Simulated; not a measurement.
## Formation energy of Ac₂O (antiCdI2 structure)

Level of theory: DFT, PBEsol, scalar-relativistic, no spin polarisation; plane waves to 600 eV with PAW datasets, 10×10×6 k-mesh, Gaussian smearing of 0.05 eV. The datasets are the program's generated set soft_2.

The start was a prototype's sites filled with these elements, not a measured cell.

Symmetry: P-3m1, No. 164, trigonal system. The conventional cell has a = 3.898 Å, b = 3.898 Å, c = 6.435 Å, α = 90.00°, β = 90.00°, γ = 120.00°. Around Ac (site symmetry 3m) lie 3 O at 2.68 Å. Around O (site symmetry -3m) lie 6 Ac at 2.68 Å. (Neighbours are counted to 15 % beyond the shortest distance.)

The elements were computed in their standard states (gases as isolated molecules) with the same datasets, cutoff and functional (metals past bismuth relaxed, though not below 94.5 % of their measured volumes, the rest of the way estimated from pressure and bulk modulus). Absolute energies hang on the potentials; compare differences alone.

Energy of the relaxed cell (3 atoms, smearing extrapolated to zero): -32279.873 eV. Elements, in eV/atom: Ac -15858.377, O -558.292.

Problem. What is the formation energy?

Solution. [-32279.873 − (2 × -15858.377 + 1 × -558.292)] / 3 = -1.61 eV/atom, or -155 kJ per mole of atoms.

The value is for 0 K, without zero-point energy and without any correction for the binding of gas molecules. Uncorrected semilocal values for oxides, chalcogenides and halides often miss by tenths of an eV an atom. A negative value shows stability against the elements alone, not against other compounds or structures.

A formal count (Ac³⁺, O²⁻) leaves 4 electrons a formula unit beyond the anions' closed shells. They go into the bands above the anion p states, which fits the metal found.

Spin–orbit coupling, which matters for such heavy elements, is left out.

The PBEsol single point behind this (3 atoms in its input) took 25 s of wall time on 4 threads (processor not recorded). The program was a development build.
